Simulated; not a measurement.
# From formation energies to a reaction energy: MgCdS

Method: DFT PBE, scalar-relativistic, plane waves, PAW. Settings: cutoff 420 eV, Γ-centred meshes spaced at most about 0.3 Å⁻¹, and about 0.25 Å⁻¹ or finer for metals (2π included), Gaussian smearing. No spin polarisation.

Energies over the elements count from the elements' standard structures at the same level, with no fitted energy shifts.

These are static total energies at zero pressure. The reference form of S is held partly by dispersion forces, which this level lacks.

A trial structure of MgCdS (reached from: random cell; relaxed: space group P4/mmm (No. 123), a = 3.516 Å, c = 6.611 Å) has a formation energy of -0.584 eV/atom. At its composition the lowest mixture among the elements and 16 reference phases computed alike (others may be missing) consists of these:

```json
{"phase": "Cd (solid)", "source": "element", "ΔE_f (eV/atom)": "-0.006"}
{"phase": "MgS (Fm-3m)", "source": "textbook type", "ΔE_f (eV/atom)": "-1.444"}
```

The lowest database cell of Cd (-0.006) lies slightly below the reference, hence the non-zero entry.

Problem. Write the balanced decomposition and find its energy per atom, per formula unit and per mole of formula units.

Solution. Balancing Mg, Cd and S gives MgCdS → Cd + MgS. The left side holds 3 atoms, and the products take 1/3 (Cd) and 2/3 (MgS) of them. The mixture therefore lies at 1/3 × (-0.006) + 2/3 × (-1.444) = -0.965 eV/atom. The reaction energy is -0.965 − (-0.584) = -0.381 eV/atom. Times 3 atoms that is -1.143 eV per MgCdS, and times 96.485 it is -110 kJ per mole of MgCdS. Decomposition is downhill, so the trial structure is unstable against this mixture.
